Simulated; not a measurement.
# Stress against strain in TlAgTe2

```xyz
4
Lattice="-1.9600 1.9600 7.6100 1.9600 -1.9600 7.6100 1.9600 1.9600 -7.6100" Properties=species:S:1:pos:R:3 pbc="T T T"
Tl    0.0000    0.0000    0.0000
Ag    0.0000    1.9600    3.8050
Te    0.0000    0.0000    5.6162
Te    0.0000    0.0000    9.6038
```

Atom numbers follow the list: Tl1, Ag2, Te3, Te4.

Conventional cell: a = 3.920 Å, b = 3.920 Å, c = 15.220 Å, α = 90.00°, β = 90.00°, γ = 90.00°. Around Tl (atom 1) lie 8 Te at 3.41 Å and 4 Tl at 3.92 Å. Around Ag (atom 2) lie 4 Te at 2.67 Å. Te (atom 3) is surrounded by 2 Ag at 2.67 Å.

The cell is COD entry 1509558, as deposited and not checked against the literature; nothing was relaxed.

No spin–orbit coupling, which matters for the heavy atoms here.

The calculation used DFT, LDA, all-electron LAPW, scalar-relativistic.

The runs use a Γ-centred 13×13×13 k mesh, Fermi–Dirac smearing of 0.05 eV, basis error target 0.5 meV/atom, no spin polarisation.

The strain is applied along the Cartesian axes of the cell as listed (the other components stay zero). Fractional coordinates are held (clamped ions).

σ is the change of stress from the unstrained cell, whose pressure is -1.40 GPa (positive in compression); in σ tension is positive, so slopes are stress–strain coefficients at that pressure. In a metal the k mesh adds noise.

Only quantities that a quadratic follows smoothly over the whole series are listed; rougher ones are left out.

```tsv
εzz	σzz (GPa)	σxx (GPa)
-0.0200	-1.21	-1.15
0.0000	0.00	0.00
0.0100	0.61	0.49
0.0200	1.22	0.93
```

Q: Fit the series and read off the stiffness at zero strain.

A: Least-squares fits y = p0 + p1 x + p2 x² to the rows give σzz (GPa): p1 = 60.8, p2 = 11; σxx (GPa): p1 = 52, p2 = -270. So C33 = 61 GPa and C13 = 52 GPa, for these axes.

Q: One run, at εzz = -0.0100, is withheld. Predict its row.

A: The fits give -0.61, -0.55; the run gave -0.60, -0.55.

Timing: 5 timed runs behind this (inputs of 4 atoms) took 4.2 to 24 min of wall time each (median 5.1 min), on one thread of AMD EPYC 9R45 (Zen 5) or Arm Neoverse V1. Launch command: `dft run input.yaml --threads 1 --pin off --max-ram 4096MiB --backend cpu --events-out ev --progress --plain --runs-dir out`. The hosts were shared, so the times are rough. The program was a development build.
